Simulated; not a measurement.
FrI in the CsCl-type structure

Level of theory: DFT, PBEsol, scalar-relativistic, no spin polarisation; plane waves to 600 eV with PAW datasets, Γ-centred 6×6×6 mesh, 0.05 eV Gaussian smearing; PAW files: the program's generated set soft_2.

```
CELL_PARAMETERS angstrom
4.72213 0.00000 0.00000
0.00000 4.72213 0.00000
0.00000 0.00000 4.72213
ATOMIC_POSITIONS crystal
Fr 0.00000 0.00000 0.00000
I 0.50000 0.50000 0.50000
```

The start was a prototype's sites filled with these elements, not a measured cell.

At this volume the pressure is -0.95 GPa; it isn't quite the equilibrium of this level of theory.

| Property | Result |
| --- | --- |
| Space group | Pm-3m (No. 221) |
| Volume | 52.65 Å³/atom |

Q: Estimate the band gap at this level of theory (PBEsol).

A: 3.16 eV.

Formal charges Fr⁺, I⁻ balance and leave closed shells on every ion, so a band insulator is expected, and the gap is 3.16 eV.

Within 0.6 eV of the edges the projected states are 98 % I 5p at the top of the valence band and 78 % Fr 7s at the bottom of the conduction band. The lowest excitation takes an electron from I back to Fr, as in ionic insulators.

Semilocal functionals underestimate band gaps, commonly by a third or more. Spin–orbit coupling, which matters for such heavy elements, is left out.

The PBEsol single point behind this (2 atoms in its input) took 23 s (wall time) on 4 threads (processor not recorded). Command: `dft run input.yaml --threads 4 --pin off --max-ram 4096MiB --backend cpu --events-out ev --progress --plain --runs-dir out`. The program was a development build.
